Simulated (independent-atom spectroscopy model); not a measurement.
X-ray reflectivity of In / Si

Model calculation of the specular X-ray reflectivity by Parratt recursion with Névot-Croce roughness and Henke factors; no beam divergence or background; θ is the grazing angle of incidence, not 2θ. Photon energy 10000 eV; layers from the top.

| layer | density (g/cm³) | thickness (nm) | roughness of its top (nm) |
| --- | --- | --- | --- |
| In | 6.48 | 2.86 | 0.58 |
| Si | 2.33 | substrate | 0.39 |

(θ (°), log₁₀ R): (0.100, -0.03), (0.150, -0.05), (0.200, -0.55), (0.250, -0.93), (0.300, -1.18), (0.350, -1.38), (0.400, -1.56), (0.450, -1.72), (0.500, -1.88), (0.550, -2.04), (0.600, -2.20), (0.650, -2.35), (0.700, -2.52), (0.750, -2.69), (0.800, -2.86), (0.850, -3.05), (0.900, -3.25), (0.950, -3.46), (1.000, -3.70), (1.050, -3.97), (1.100, -4.28), (1.150, -4.66), (1.200, -5.17), (1.250, -6.01), (1.300, -6.46), (1.350, -5.66), (1.400, -5.32), (1.450, -5.14), (1.500, -5.04), (1.550, -4.99), (1.600, -4.98), (1.650, -5.00), (1.700, -5.04), (1.750, -5.09), (1.800, -5.16), (1.850, -5.25), (1.900, -5.35), (1.950, -5.46), (2.000, -5.59), (2.050, -5.72), (2.100, -5.87), (2.150, -6.03), (2.200, -6.20), (2.250, -6.38), (2.300, -6.56), (2.350, -6.73), (2.400, -6.89), (2.450, -7.00), (2.500, -7.09), (2.550, -7.14), (2.600, -7.18), (2.650, -7.20), (2.700, -7.23), (2.750, -7.27), (2.800, -7.32), (2.850, -7.37), (2.900, -7.44), (2.950, -7.51), (3.000, -7.59), (3.050, -7.68)

The reflectivity stays below one half from 0.2° on. Away from its ends the grid shows 1 minimum deeper than 0.02 in log₁₀ R, and log₁₀ R is -7.7 at 3.05°.
